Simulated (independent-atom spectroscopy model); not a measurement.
Simulated without chemical shifts from Dirac-Slater cross sections, dipole angular factors and TPP-2M paths; analyser transmission is flat. The TPP-2M gap parameter is set to 0, which shortens the paths if the solid is an insulator. At this photon energy non-dipole terms are ignored and TPP-2M is extrapolated. Listed are full shells bound by more than 14 eV, with kinetic energy above 150 eV and area above 1 % of the strongest (a doublet is listed only if both partners pass the cuts on binding and kinetic energy, and then whole if its stronger partner passes 1 %); Auger lines and the 2s levels of N, O and F are left out, and shallow levels are bands in real solids. Conditions: photon energy 9251.7 eV, 45° between source and analyser; density 10.518 g/cm³.

Problem. Which composition gives this spectrum?

```tsv
binding energy (eV)	relative intensity
50.9	3.5
55.7	2.1
87.1	3.5
95.6	5.1
153.2	2.7
335.2	4.2
340.5	3.0
528.2	4.4
532.3	21.3
537.5	3.2
559.9	12.3
671.6	17.8
766.4	16.4
812.7	9.5
940.0	11.7
3173.0	100.0
3330.0	57.0
3604.0	66.1
4132.0	67.4
4380.0	38.3
4698.0	35.0
```

In this model the signal per atom, relative to the largest, is 0.742 for the peak at 3173.0, 1.00 for the peak at 4132.0.

A. SbPd
B. SbPd₃
C. SbPd₂
D. Sb₇Pd₂₀

Solution. C. Assignments: 50.9 Pd 4p3/2, 55.7 Pd 4p1/2, 87.1 Pd 4s, 95.6 Sb 4p, 153.2 Sb 4s, 335.2 Pd 3d5/2, 340.5 Pd 3d3/2, 528.2 Sb 3d5/2, 532.3 Pd 3p3/2, 537.5 Sb 3d3/2, 559.9 Pd 3p1/2, 671.6 Pd 3s, 766.4 Sb 3p3/2, 812.7 Sb 3p1/2, 940.0 Sb 3s, 3173.0 Pd 2p3/2, 3330.0 Pd 2p1/2, 3604.0 Pd 2s, 4132.0 Sb 2p3/2, 4380.0 Sb 2p1/2, 4698.0 Sb 2s. Intensity over signal per atom gives Pd 100.0/0.742 ≈ 130, Sb 67.4/1.00 ≈ 67, in the ratio 2 : 1.
